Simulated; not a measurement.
**Question.** LiSn in space group P2/m (No. 10; Li on 2n, Sn on 2m, Li on 1e, Sn on 1a) is relaxed with PBEsol in a plane-wave PAW code. What lattice parameters of the conventional cell result?

**Answer.** a = 5.107 Å, b = 3.171 Å, c = 7.697 Å, β = 105.6°.

**Question.** Give the free coordinates with the occupied sites.

**Answer.** In one choice of origin and axes:

```csv
atom,site,symmetry,x,y,z
Li,2n,m,0.2660,0.5000,0.3284
Sn,2m,m,0.2438,0.0000,0.6615
Li,1e,2/m,0.5000,0.5000,0.0000
Sn,1a,2/m,0.0000,0.0000,0.0000
```

The workflow started from an entry of the Crystallography Open Database (COD). Whether it is the stable phase at ambient conditions was not checked. The cell was relaxed with PBEsol under the symmetry of its start; its stability against distortions is not shown here. Axis ratios of metals converge slowly with the k-mesh, so a and c are less sure than the volume. Spin–orbit coupling is left out wherever it is not named.

Potentials: the later of the program's two PAW sets.
